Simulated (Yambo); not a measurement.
Yambo run on a free-standing GeS2 monolayer (symmetry P-4m2, slab cell 15.8 Å high). The wavefunctions are PBE (stringent potentials; Quantum ESPRESSO, PseudoDojo norm-conserving, 124 Ry, scalar-relativistic) ones on a 6×6×1 mesh (17 occupied bands); a = b = 3.460 Å, c = 15.800 Å, α = β = γ = 90.00°.

Yambo input:

```
rim_cut
gw0
dyson
el_el_corr
HF_and_locXC
ppa
em1d
rim_w
RandQpts= 1000000
RandGvec= 2 Ry
CUTGeo= "slab z"
EXXRLvcs= 124 Ry
VXCRLvcs= 496 Ry
Chimod= "HARTREE"
% BndsRnXp
 5 | 178 |
%
NGsBlkXp= 8 Ry
% LongDrXp
 1.0 | 1.0 | 0.0 |
%
RandGvecW= 877 mRy
PPAPntXp= 27.2114 eV
% GbndRnge
 1 | 97 |
%
GTermKind= "BG"
DysSolver= "n"
ExtendOut
% QPkrange
 1 | 1 | 18 | 18 |
 4 | 4 | 17 | 18 |
%
```

k points by index: 1 = Γ, 4 = X.

The o-*.qp file then holds:

```
#    K-point    Band    Eo [eV]    E [eV]    E-Eo [eV]    Vxc [eV]    Vnlxc [eV]    Sc|Eo [eV]    Sc|E [eV]    dSc/dw|Eo [eV]    Re(Z)    Im(Z)
#
    1    18    1.488964    2.525450    1.036485    -12.57120    -8.459869    -2.820726    -3.074845    -6.670485    0.803121    -0.001835
    4    17    0.000000    -1.211448    -1.211448    -13.43610    -16.65363    1.653461    2.006076    -7.919168    0.774573    -0.002068
    4    18    1.708461    2.798743    1.090282    -13.02381    -8.797566    -2.861873    -3.135964    -6.839794    0.799128    -0.001856
```
(The two width columns are left out.) Convergence of these settings isn't established.

Spin-orbit coupling is not included.

Geometry relaxed with PBEsol.

This is a model layer cut from the bulk structure; whether it is stable on its own was not checked.
